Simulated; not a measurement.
A geometry of ScAu away from equilibrium: step 2 of the relaxation of a relaxed ScAu cell, doubled along one cell vector, shaken by Gaussian noise of σ = 0.08 Å a coordinate. These are PBEsol (plane waves to 420 eV, PAW, scalar-relativistic) values and carry that method's errors. Γ-centred k-mesh 5×10×10 on the run's cell (coarser than for final values), Fermi–Dirac smearing 0.05 eV.

```xyz
4
Lattice="6.6975 0.0025 -0.0030 0.0012 3.3649 0.0000 -0.0015 0.0000 3.3653" Properties=species:S:1:pos:R:3:forces:R:3 pbc="T T T" free_energy=-30240.158 pressure_GPa=0.3
Au     0.0132    -0.0378     1.7010   -0.0172   -0.0003   -0.0103
Au     3.3778    -0.0392     1.6607   -0.0580    0.0053    0.0659
Sc     1.5933     1.6436     0.0137    0.9552    0.0015   -0.0326
Sc     5.1194     1.6474     0.0076   -0.8798   -0.0066   -0.0230
```

Positions in Å, forces in eV/Å, free energy of the cell in eV (comparable only within this code, potentials and settings). Largest force: 0.96 eV/Å, on Sc3 (atoms numbered as listed); the geometry lies 0.02 eV/atom above the end of its relaxation.

No spin polarisation in the result.
